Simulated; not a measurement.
With the unnamed program at the LDA level (PAW), ZnS in the 6H polytype structure (P6_3mc) relaxes to a = 3.743 Å, c = 18.374 Å. Zn on 2a has 4 nearest neighbours from 2.29 Å (tetrahedral); Zn on 2b has 4 nearest neighbours from 2.29 Å (tetrahedral); Zn on 2b has 4 nearest neighbours from 2.29 Å (tetrahedral); S on 2a has 4 nearest neighbours from 2.29 Å (tetrahedral). Against the elements it lies at -0.84 eV/atom, with no fitted shifts.

The Kohn–Sham gap is 2.15 eV (direct). The valence maximum lies at Γ and the conduction minimum at Γ. Electrons at the band edge weigh 0.17 mₑ (isotropic).

An equation-of-state fit gives a bulk modulus of 86.3 GPa. The relaxed-ion elastic constants in GPa are C11 = 139, C12 = 66.8, C13 = 51.5, C33 = 159, C44 = 31.8. The elastic constants imply a Debye temperature near 367 K. Perturbation theory gives ε∞ = 6.16 (xx = yy), 6.29 (zz). Letting the ions move raises it to ε0 = 8.72 (xx = yy), 9.00 (zz). Born charges are Zn +1.89 to +1.91, S -1.90 e. The phonon dispersion is stable (no imaginary branch). Without the LO–TO term the highest mode at Γ lies at 348 cm⁻¹.

The workflow started from an entry of the Crystallography Open Database (COD). Its sites differ from those of the usual phase in this space group: another stacking or structure type. The cell was relaxed with LDA under the symmetry of its start. The references are the lowest solids computed at this level, not always the standard phases.

Potentials: the later of the program's two PAW sets.
